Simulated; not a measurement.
The relaxed structure here is a generated cell of ScAlCO: the first start was made by placing the elements on the sites of a structure type, and the end was not matched to a known phase here, so it may be hypothetical.

The end point of a relaxation of ScAlCO. Space group P4/nmm (No. 129), AFLOW prototype ABCD_tP8_129_c_b_a_c (as in ZrCuSiAs). Calculation: r2SCAN (plane waves to 500 eV, PAW, scalar-relativistic).

```cif
data_C2Al2O2Sc2
_chemical_formula_sum 'Sc2 Al2 C2 O2'
_space_group_name_H-M_alt 'P4/nmm :1'
_space_group_IT_number 129
_space_group_name_Hall 'P 4ab 2ab -1ab'
_cell_length_a 3.19313
_cell_length_b 3.19313
_cell_length_c 9.11859
_cell_angle_alpha 90.000
_cell_angle_beta 90.000
_cell_angle_gamma 90.000
loop_
_space_group_symop_operation_xyz
  'x, y, z'
  '-y+1/2, x+1/2, z'
  '-x, -y, z'
  'y+1/2, -x+1/2, z'
  'x+1/2, -y+1/2, -z'
  '-y, -x, -z'
  '-x+1/2, y+1/2, -z'
  'y, x, -z'
  '-x+1/2, -y+1/2, -z'
  'y, -x, -z'
  'x+1/2, y+1/2, -z'
  '-y, x, -z'
  '-x, y, z'
  'y+1/2, x+1/2, z'
  'x, -y, z'
  '-y+1/2, -x+1/2, z'
loop_
_atom_site_label
_atom_site_type_symbol
_atom_site_symmetry_multiplicity
_atom_site_Wyckoff_symbol
_atom_site_fract_x
_atom_site_fract_y
_atom_site_fract_z
_atom_site_occupancy
Sc1 Sc 2 c 0.50000 0.00000 0.18445 1
Al1 Al 2 b 0.50000 0.50000 0.50000 1
C1 C 2 a 0.00000 0.00000 0.00000 1
O1 O 2 c 0.00000 0.50000 0.29235 1
```

```yaml
volume_per_atom: 11.62 Å³
density: 3.57 g/cm³
band_gap: zero (metallic)
Density of states at the Fermi level: about 0.16 states/eV/atom (0.05 eV Fermi–Dirac broadening, 15×15×5 k-mesh)
shortest_distances: Al–Al 2.26 Å; C–C 2.26 Å; C–Sc 2.32 Å; O–Sc 2.46 Å
k-mesh: 15×15×5
```

Band energies at high-symmetry points (eV from the Fermi level; labels of this space group; no spin-orbit coupling), from −5 eV up to 3.7 eV:

```csv
point,energies
Γ,-4.14 -4.14 -3.91 -3.91 -3.04 -3.01 -2.56 -2.56 -1.11 -0.62 2.30 2.30 2.33 2.71 2.99 3.26 3.26
X,-4.03 -4.03 -3.17 -3.17 -1.15 -1.15 0.02 0.02 0.94 0.94 2.42 2.42
M,-2.48 -2.48 -1.41 -1.41 -0.90 -0.90 2.89 2.89
Z,-4.47 -4.13 -4.13 -3.92 -3.92 -2.56 -2.56 -1.39 -1.12 -1.02 2.29 2.29 2.39 2.50 2.51 3.28 3.28
R,-4.03 -4.03 -2.69 -2.69 -1.54 -1.54 0.03 0.03 0.81 0.81 2.70 2.70 3.57 3.57
A,-4.79 -4.79 -2.75 -2.75 -1.42 -1.42 -0.88 -0.88
```

No spin polarisation in the result. No Hubbard U is applied.

The run could not lose the symmetry of its start: the end is stationary, and may be a saddle point rather than a minimum.
